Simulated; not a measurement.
ScAg$_{3}$ (Cu3Au type, Pm-3m), a = b = c = 4.158 Å, α = β = γ = 90.00°.

Relaxed with PBEsol.

### Question
Which orbitals make up the states near the Fermi level in DFT-PBEsol with PAW potentials?

### Answer
Within 0.5 eV of the Fermi level: Sc 3d 59 %, Ag 5s 14 %, Ag 4d 11 %, outside the projected shells 14 %. Projections are on Löwdin-orthogonalised atomic valence shells; empty p or d shells of many metals are not among them.

### Question
Tabulate the density of states.

### Answer
States/eV per cell of 4 atoms, in 0.25 eV bins, energy from the Fermi level.

| E (eV) | total | Ag 4d | Sc 3d | Ag 5s |
|---|---|---|---|---|
| -7.75 | 0.00 | 0.00 | 0.00 | 0.00 |
| -7.50 | 0.13 | 0.00 | 0.00 | 0.09 |
| -7.25 | 0.25 | 0.00 | 0.00 | 0.17 |
| -7.00 | 0.36 | 0.01 | 0.00 | 0.25 |
| -6.75 | 0.50 | 0.04 | 0.00 | 0.33 |
| -6.50 | 0.86 | 0.24 | 0.00 | 0.46 |
| -6.25 | 4.83 | 3.50 | 0.14 | 0.94 |
| -6.00 | 12.31 | 10.47 | 0.41 | 1.07 |
| -5.75 | 14.92 | 13.15 | 0.47 | 0.88 |
| -5.50 | 11.01 | 9.97 | 0.28 | 0.47 |
| -5.25 | 10.35 | 9.77 | 0.20 | 0.24 |
| -5.00 | 10.06 | 9.39 | 0.18 | 0.32 |
| -4.75 | 13.43 | 12.64 | 0.20 | 0.43 |
| -4.50 | 13.36 | 12.78 | 0.27 | 0.25 |
| -4.25 | 12.86 | 12.20 | 0.17 | 0.41 |
| -4.00 | 9.36 | 8.66 | 0.18 | 0.43 |
| -3.75 | 5.08 | 4.33 | 0.20 | 0.46 |
| -3.50 | 6.05 | 5.45 | 0.15 | 0.36 |
| -3.25 | 2.04 | 1.59 | 0.09 | 0.27 |
| -3.00 | 0.75 | 0.26 | 0.08 | 0.27 |
| -2.75 | 0.81 | 0.24 | 0.10 | 0.28 |
| -2.50 | 0.98 | 0.24 | 0.16 | 0.31 |
| -2.25 | 1.30 | 0.26 | 0.29 | 0.36 |
| -2.00 | 1.09 | 0.18 | 0.25 | 0.30 |
| -1.75 | 0.90 | 0.13 | 0.21 | 0.25 |
| -1.50 | 0.77 | 0.10 | 0.19 | 0.20 |
| -1.25 | 0.61 | 0.06 | 0.16 | 0.15 |
| -1.00 | 0.62 | 0.10 | 0.10 | 0.24 |
| -0.75 | 1.85 | 0.38 | 0.30 | 0.88 |
| -0.50 | 2.55 | 0.40 | 0.67 | 0.88 |
| -0.25 | 2.67 | 0.35 | 1.08 | 0.68 |
| 0.00 | 3.06 | 0.34 | 1.68 | 0.52 |
| 0.25 | 4.58 | 0.43 | 3.17 | 0.37 |
| 0.50 | 6.32 | 0.48 | 5.02 | 0.18 |
| 0.75 | 4.89 | 0.30 | 4.13 | 0.06 |
| 1.00 | 2.33 | 0.14 | 1.96 | 0.02 |
| 1.25 | 1.61 | 0.09 | 1.34 | 0.02 |
| 1.50 | 1.74 | 0.09 | 1.46 | 0.03 |
| 1.75 | 4.56 | 0.13 | 3.87 | 0.17 |
| 2.00 | 3.55 | 0.14 | 2.86 | 0.21 |
| 2.25 | 1.38 | 0.05 | 0.91 | 0.12 |
| 2.50 | 1.07 | 0.04 | 0.59 | 0.07 |
| 2.75 | 2.64 | 0.12 | 1.24 | 0.22 |
| 3.00 | 2.55 | 0.09 | 1.05 | 0.34 |
| 3.25 | 1.95 | 0.06 | 0.67 | 0.31 |
| 3.50 | 1.63 | 0.04 | 0.46 | 0.26 |
| 3.75 | 1.34 | 0.03 | 0.31 | 0.22 |
| 4.00 | 1.13 | 0.02 | 0.22 | 0.18 |
| 4.25 | 0.98 | 0.02 | 0.16 | 0.16 |
| 4.50 | 0.81 | 0.01 | 0.11 | 0.14 |
| 4.75 | 0.61 | 0.01 | 0.07 | 0.12 |

The start of the workflow was typed in or built on a structure type; neither database checked (COD, Materials Project) lists it. Its standing as an ambient phase is unchecked. Symmetry was held in the PBEsol relaxation; of distortions, only those at the zone centre were tested. The run is not spin-polarised. Scalar-relativistic: spin–orbit coupling is off unless named, which matters more the heavier the elements.

Potentials: the earlier of the program's two PAW sets. The files were generated under PBE; for other functionals the program regenerates the frozen cores, and for LDA and PBEsol the local potential too.
